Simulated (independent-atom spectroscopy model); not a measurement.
# X-ray reflectivity of BaTiO₃ / MoSe₂ / Al₂O₃ / CoSi₂ / InP

Calculated: specular X-ray reflectivity by Parratt recursion with Névot-Croce roughness and Henke factors; no beam divergence or background; θ is the grazing angle of incidence, not 2θ. Photon energy 8047.8 eV; layers from the top.

| layer | density (g/cm³) | thickness (nm) | roughness of its top (nm) |
| --- | --- | --- | --- |
| BaTiO₃ | 5.6 | 14.5 | 0.11 |
| MoSe₂ | 6.81 | 20.4 | 0.74 |
| Al₂O₃ | 3.88 | 7.99 | 0.52 |
| CoSi₂ | 4.23 | 28.6 | 0.18 |
| InP | 4.81 | substrate | 0.56 |

(θ (°), log₁₀ R): (0.060, -0.02), (0.070, -0.02), (0.080, -0.02), (0.090, -0.03), (0.100, -0.03), (0.110, -0.03), (0.120, -0.04), (0.130, -0.04), (0.140, -0.05), (0.150, -0.05), (0.160, -0.05), (0.170, -0.06), (0.180, -0.06), (0.190, -0.07), (0.200, -0.07), (0.210, -0.08), (0.220, -0.09), (0.230, -0.09), (0.240, -0.10), (0.250, -0.11), (0.260, -0.12), (0.270, -0.14), (0.280, -0.16), (0.290, -0.18), (0.300, -0.21), (0.310, -0.25), (0.320, -0.31), (0.330, -0.42), (0.340, -0.62), (0.350, -1.05), (0.360, -1.52), (0.370, -1.10), (0.380, -0.89), (0.390, -0.88), (0.400, -1.00), (0.410, -1.22), (0.420, -1.44), (0.430, -1.41), (0.440, -1.30), (0.450, -1.25)

The reflectivity stays below one half from 0.32° on. Away from its ends the grid shows 2 minima deeper than 0.02 in log₁₀ R, and log₁₀ R is -1.2 at 0.45°.
